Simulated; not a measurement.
TaAg in space group Pmma (No. 51; Ag on 2e, Ta on 2f), DFT-PBE with PAW potentials, all energies at zero smearing, with the estimated change up to a 700 eV cutoff added, with one set of potentials and settings (totals compare only within such a set). Cell of 4 atoms (2 Ag, 2 Ta): -35046.234 eV.

| element | reference phase | E (eV/atom) |
|---|---|---|
| Ag | R-3m, 3 atoms in the cell | -7590.6139 |
| Ta | Im-3m, 1 atoms in the cell | -9933.2341 |

Formation energy per atom, worked out: (-35046.234 − 2×(-7590.6139) − 2×(-9933.2341))/4 = 0.366 eV/atom (35 kJ per mol of atoms), at 0 K, without zero-point energy or fitted corrections.

The start of the workflow was typed in or built on a structure type; neither database checked (COD, Materials Project) lists it. Whether it is the stable phase at ambient conditions was not checked. Symmetry was held in the PBE relaxation; whether a distortion lowers the energy is not shown. No spin polarisation was allowed. Its formation energy is positive at this level, so the cell may be metastable or incomplete. The references are the lowest solids computed at this level, not always the standard phases. Scalar-relativistic: spin–orbit coupling is off unless named, which matters more the heavier the elements.

Potentials: the earlier of the program's two PAW sets.
